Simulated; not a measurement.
The relaxed structure here is a generated cell of Co: the first start was made by placing the elements on the sites of a structure type, and the end was not matched to a known phase here, so it may be hypothetical. Known forms of Co include space group No. 194.

One stationary structure of Co. Space group I4₁/amd (No. 141), AFLOW prototype A_tI4_141_a (A5, as in Sn). Level of theory: r2SCAN (plane waves to 500 eV, PAW, scalar-relativistic).

```cif
data_Co4
_chemical_formula_sum 'Co4'
_space_group_name_H-M_alt 'I41/amd :1'
_space_group_IT_number 141
_space_group_name_Hall 'I 4bw 2bw -1bw'
_cell_length_a 4.48114
_cell_length_b 4.48114
_cell_length_c 2.36763
_cell_angle_alpha 90.000
_cell_angle_beta 90.000
_cell_angle_gamma 90.000
loop_
_atom_site_label
_atom_site_type_symbol
_atom_site_symmetry_multiplicity
_atom_site_Wyckoff_symbol
_atom_site_fract_x
_atom_site_fract_y
_atom_site_fract_z
_atom_site_occupancy
Co1 Co 4 a 0.00000 0.00000 0.00000 1
```
(The calculation used a cell of 2 atoms; values per cell refer to that cell.)

| Quantity | Result |
|---|---|
| Volume per atom | 11.89 Å³ |
| Band gap | zero (metallic) |
| Density of states at the Fermi level | about 1.2 states/eV/atom (0.05 eV Fermi–Dirac broadening, 22×22×22 k-mesh) |
| Magnetic moment | net 1.96 μB/atom, ferromagnetic |
| Shortest distances | Co–Co 2.32 Å |
| k-mesh | 22×22×22 |

Spin state reached: ferromagnetic (net 1.96 μB/atom), from parallel starting moments; other spin orders were not run from this start. r2SCAN tends to overstate moments in metals.

The run could not lose the symmetry of its start: the end is stationary, and may be a saddle point rather than a minimum.

All atoms sit on sites fixed by symmetry, so only the cell could relax.
